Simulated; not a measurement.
InP in the zincblende structure, relaxed with r2SCAN, was run in a plane-wave code under altered settings. All numbers are computed, without spin polarisation but where a row says otherwise.

```
In P
1.0
     0.00000    2.95379    2.95379
     2.95379    0.00000    2.95379
     2.95379    2.95379    0.00000
In P
1 1
Direct
  0.00000 0.00000 0.00000
  0.25000 0.25000 0.25000
```

The base run's other keys:
```yaml
kpoints:
  mp_grid: { grid: [4, 4, 4] }
hamiltonian:
  xc: hse06
scf:
  occupations: { method: fixed }
  n_extra_bands: 4
```

It takes 12 iterations with 965 plane waves at 420 eV and 8 k points, and leaves a mean stress of -0.03 GPa. The gap over this mesh is 1.392 eV. It ran on 4 threads of Arm Neoverse N1, on a shared host.

Outcomes, with energy and stress as changes against the base:
```tsv
setting	outcome	ΔF (meV/atom)	Δ mean stress (GPa)	gap on the mesh (eV)	iterations	wall time
PBE hybrid, exx coeff 0.35, unscreened	converged	–	-1.0	2.682	13	8.6 s
PBE hybrid, exx coeff 0.15, omega 0.1 1/Å	converged	–	+0.6	1.225	9	8.2 s
PBE hybrid, exx coeff 0.3, unscreened	converged	–	-0.6	2.364	13	8.4 s
PBE hybrid, exx coeff 0.5, omega 0.1 1/Å	converged	–	-2.0	2.934	16	10 s
PBE hybrid, exx coeff 1.5, omega 0.5 1/Å	refused	–	–	–	–	0.03 s
accuracy: low	converged	0.0	0.0	1.392	12	8.6 s
```
A dash marks a value that wasn't obtained or can't be compared. Stress is positive in compression. The base took 8.6 s.

- PBE hybrid, exx coeff 0.35, unscreened. That is 35 % exact exchange, at all ranges, against HSE06's 25 % screened at 0.208 1/Å. The mean stress moves by -1.0 GPa and the gap on the mesh by +1.290 eV (to 2.682). Totals of different functionals aren't comparable.
- PBE hybrid, exx coeff 0.15, omega 0.1 1/Å. That is 15 % exact exchange, screened with ω = 0.1 1/Å, against HSE06's 25 % screened at 0.208 1/Å. The mean stress moves by +0.6 GPa and the gap on the mesh by -0.167 eV (to 1.225). Totals of different functionals aren't comparable. The program warns that on this mesh the truncation of the exchange isn't bounded, so part of the change can be an error of the mesh.
- PBE hybrid, exx coeff 0.3, unscreened. That is 30 % exact exchange, at all ranges, against HSE06's 25 % screened at 0.208 1/Å. The mean stress moves by -0.6 GPa and the gap on the mesh by +0.972 eV (to 2.364). Totals of different functionals aren't comparable.
- PBE hybrid, exx coeff 0.5, omega 0.1 1/Å. That is 50 % exact exchange, screened with ω = 0.1 1/Å, against HSE06's 25 % screened at 0.208 1/Å. The mean stress moves by -2.0 GPa and the gap on the mesh by +1.542 eV (to 2.934). Totals of different functionals aren't comparable. The program warns that on this mesh the truncation of the exchange isn't bounded, so part of the change can be an error of the mesh.
- PBE hybrid, exx coeff 1.5, omega 0.5 1/Å. The program doesn't start. Error: invalid value for `hamiltonian.xc.exx.coeff`: must be finite and in (0, 1]; got 1.5

Within 1 meV an atom, 0.1 GPa and 0.005 eV of the base stay: accuracy: low.

No spin-orbit coupling is included; it can move band edges with weight on the heavy atoms by tenths of an eV.

The program warns that its thresholds are loose for a hybrid's stress.

The meshes of the hybrids are coarse, so their gaps aren't converged to the digits shown.
